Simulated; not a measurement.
**Th2TeN2: reading a single point**

```yaml
crystal:
  lattice:
    - [0.00000, 4.07820, 0.00000]
    - [4.07820, 0.00000, 0.00000]
    - [2.03910, 2.03910, -6.48205]
  atoms:
    - { symbol: Th, position: [0.34400, 0.34400, 0.31200] }
    - { symbol: Th, position: [0.65600, 0.65600, 0.68800] }
    - { symbol: Te, position: [0.00000, 0.00000, 0.00000] }
    - { symbol: N, position: [0.25000, 0.75000, 0.50000] }
    - { symbol: N, position: [0.75000, 0.25000, 0.50000] }
```

Single point with r2SCAN, no spin polarisation. Cutoff 500 eV, PAW datasets, 7×7×7 Γ-centred k mesh, fermi-dirac filling (width 0.1 eV).

Q: Give the Bader charges.

A: Bader charges in e: Th +2.34, Te -1.26, N -1.71. In the mean Th gives up most and N takes most.

Q: Is there a gap, and of what kind?

A: The gap is 1.62 eV, direct at the points sampled.

Q: Which atom feels the largest force, and which way?

A: The largest is on Th1 (and as large on other atoms): 2.26 eV/Å, components (0.00, 0.00, -2.26). It makes 59° with the line to a nearest neighbour, N4 at 2.38 Å.

Q: Which orbitals make up the band edges?

A: Within 0.7 eV of the edges, the states project mainly on N p (58 %), Te p (17 %) and Th f (16 %) below the gap and on Th d (57 %) and Th f (22 %) above it.

Q: Is it stable against the elements?

A: -2.04 eV an atom against the elements' usual phases (free molecules for gases, crystals otherwise, with no correction for O₂ or N₂), so it is bound against them; other compounds may still compete. Relaxing would lower it.

Origin: a database entry at a rescaled volume. Caveats: no spin-orbit coupling, which can shift this gap by tenths of an eV; forces this large suggest misplaced atoms in the database entry; atoms or cell far from equilibrium.

The run behind this (5 atoms in its input) took 71 s (wall time) on one thread (processor not recorded). The program was a development build.
